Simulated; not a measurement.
Si:
```
Si
1.0
    0.00000     2.71680     2.71680
    2.71680     0.00000     2.71680
    2.71680     2.71680     0.00000
Si
2
Direct
  0.75000   0.75000   0.75000
  0.50000   0.50000   0.50000
```

Relaxed with PBEsol.

Question: Decompose the optical modes at the zone centre into irreducible representations, and say which are infrared and Raman allowed.

Answer: Point group m-3m: Γ_opt = T2g. Infrared: none. Raman: T2g.

Question: Assign frequencies (DFPT, the unnamed program at the PBEsol level (PAW)).

Answer: T2g 509 cm⁻¹.

Space group Fd-3m (diamond). The PBEsol relaxation kept the symmetry of its start; phonons on a q-mesh show no instability.

Potentials: the earlier of the program's two PAW sets. The files were generated under PBE; for other functionals the program regenerates the frozen cores, and for LDA and PBEsol the local potential too.
